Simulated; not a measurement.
## Calculated with an electronic-structure code: LaGa₂, settings compared

The command:

```bash
dft run input.yaml --threads 1 --pin off --max-ram 2560MiB --backend cpu --events-out ev --progress --plain --runs-dir out
```

Input:

```yaml
crystal:
  lattice:
    - [2.132106, 3.692913, 0.0]
    - [-2.132106, 3.692913, 0.0]
    - [0.0, 0.0, 4.163961]
  atoms:
    - { symbol: Ga, position: [0.3333, 0.3334, 0.5] }
    - { symbol: Ga, position: [0.6666, 0.6667, 0.5] }
    - { symbol: La, position: [0.0, 0.0, 0.0] }
  symmetry: { tolerance: 0.0003 }
kpoints:
  mp_grid: { grid: [5, 5, 4], shift: [0, 0, 0] }
magnetization:
  spin_polarized: false
scf:
  occupations: { method: fermi_dirac, width: 0.0995 }
hamiltonian:
  pseudopotentials: { kind: paw }
  xc: r2scan
basis:
  ecutwfc: 500
output:
  forces: true
  stress: true
  eigenvalues: true
```

Origin of the cell: a known structure type with other elements, at an estimated volume, so it need not be a known compound.

Output of this run (shortened):

```
Warning: the atoms were moved onto the symmetric positions of the space group found under crystal.symmetry.tolerance 3.0e-4 (fractional; no operation is sought that the atoms, as they stand i […]
Pseudopotentials: kind: paw
Pseudopotential: Ga, paw, valence charge 13, recommended cutoff 500 eV (meta_gga), Ga.paw
Pseudopotential: La, paw, valence charge 11, recommended cutoff 500 eV (meta_gga), La.paw
Functional definition: r2SCAN
  exchange = r2scan_x(k0 = k0, k1 = k1, a1 = a1)
  correlation = r2scan_c
Crystal: 3 atoms, lattice volume = 65.571 Å³
Basis set: ecut = 500 eV, 1653 PW (Γ), exchange–correlation on 128×128×128 points (64 copies of the dense FFT grid, shifted against one another)
Bands: 23, of which v1, the nominal top of the filled ones, is band 19 counted from 1 (18 counted from 0)
Symmetry: 24 space group operations
[… 8 lines left out …]
Initial density: superposition of atomic densities (neutral atoms: chi_scale 0, normalization atom), corrected by the library's trained network
Functional: x = r2scan, c = r2scan; τ floored in thin density (d = 2e-4 eV/Å³)
SCF iter   1: F=—  HF=-13847.453039 eV  Δρ=9.97e-3  dr2=1.08e-1  dr2_τ=8.57e-3
SCF iter   2: F=—  HF=-13847.521971 eV  Δρ=4.90e-3  dr2=4.11e-2  dr2_τ=3.51e-4
SCF iter   3: F=—  HF=-13847.514134 eV  Δρ=3.01e-3  dr2=1.42e-2  dr2_τ=1.35e-4
SCF iter   4: F=—  HF=-13847.511247 eV  Δρ=7.88e-4  dr2=3.97e-4  dr2_τ=1.53e-5
SCF iter   5: F=—  HF=-13847.511400 eV  Δρ=2.87e-4  dr2=1.02e-4  dr2_τ=3.91e-7
SCF iter   6: F=—  HF=-13847.511426 eV  Δρ=7.12e-5  dr2=9.34e-6  dr2_τ=8.47e-8
SCF iter   7: F=—  HF=-13847.511425 eV  Δρ=2.99e-5  dr2=8.85e-7  dr2_τ=9.77e-9
SCF iter   8: F=-13847.511426 eV  HF=-13847.511425 eV  Δρ=9.65e-6  dr2=9.71e-8  dr2_τ=7.13e-10
SCF 1 converged in 8 iterations: F = -13847.511426 eV  dr2 = 9.71e-8
SCF converged after 8 iterations
Free energy (F): -13847.511426 eV
Harris-Foulkes:  -13847.511425 eV  (|F-HF|=5.19e-8)
Internal energy: -13847.467252 eV  (E = F + TS)
E sigma→0 (E₀):  -13847.489339 eV
Entropy (-TS):   -0.044173 eV (-14.724 meV/atom)
Fermi energy:    11.565695 eV
--- Per-component energies (eV) ---
  E_band       = -65.679368
  E_kinetic    = 427.169527
  E_local      = -4212.077245  (includes V_loc(G=0)·N_el)
  E_nonlocal   = 940.867598
  E_hartree    = 1974.108573
  E_xc         = -260.588994
  E_vxc        = -284.816671  (∫ρ·V_xc dr)
  E_paw        = -9437.858785  (= ΣΔE_a)
  E_vpaw       = -899.901296  (= ΣTr[D̂ρ^β])
  E_aug_tail   = -0.000083  (compensation charges beyond the density's cutoff)
  E_vtau       = 14.862529  (kinetic-family band-sum trace: ∫τ·v_τ [+ j·A + Jᵃ·Aᵃ] dr)
  E_ewald      = -3277.850216
  E_core_change = -1.237627  (= ΣΔE_core)
  E_smearing   = -0.044173  (= −TS)
  Σ components = -13847.511426   (vs F -13847.511426, Δ=0.00e0)
--- Forces (eV/Å), atoms counted from 1 ---
  atom   1  Ga    -0.000000     0.000000     0.000000
  atom   2  Ga    -0.000000    -0.000000     0.000000
  atom   3  La     0.000000    -0.000000     0.000000
  max |Σ_I F_I| component: 5.55e-17 eV/Å
--- Stress (GPa, compression-positive) ---
        4.953364       0.000000       0.000000
        0.000000       4.953364       0.000000
        0.000000       0.000000      10.449055
  P = ⅓ Tr σ = 6.7853 GPa (67.853 kbar)
```

The same input was run again with these changes:

1. `kpoints.mp_grid.grid` [5, 5, 4] → [8, 8, 6]; `scf.eigensolver.kind` default → davidson; `basis.precision` default → f64; `accuracy` default → low
2. `kpoints.mp_grid.grid` [5, 5, 4] → [8, 8, 6]; `scf.mixing.algorithm` default → broyden; `scf.mixing.beta` default → 0.9; `scf.mixing.ndim` default → 4
3. `scf.occupations.method` fermi_dirac → cold; `scf.occupations.width` 0.0995 → 0.15
4. `basis.ecutwfc` 500 → "200 eV"

```
 run        end  SCF iterations  P (GPa)  max force component (eV/Å)  gap on mesh (eV)  moment (μB)  ΔE(σ→0) (meV/atom)
base  converged               8     6.79                       0.000              none            –                   0
   1  converged               9     6.92                       0.000              none            –               -2.12
   2  converged               9     6.92                       0.000              none            –               -2.12
   3  converged               8     6.87                       0.000              none            –               -1.13
   4  converged               9     5.91                       0.000              none            –             6052.27
```

Energies are compared only where functional, datasets, charge and starting cell are the same.

Not properties of the system: run 1 (too coarse or loose: `accuracy` = low), run 4 (too coarse or loose: `basis.ecutwfc` = "200 eV").

Caveats of the base run: no moments, though an odd count or open d shells may carry them; no spin-orbit coupling, though heavy elements are present; the k mesh is coarse if the cell is a metal.

Run 4: the cutoff lies below the datasets' advice.

The base run took 5.7 s on 1 thread of Arm Neoverse V1 (shared host), peak memory 0.48 GiB, from the program's own first density.
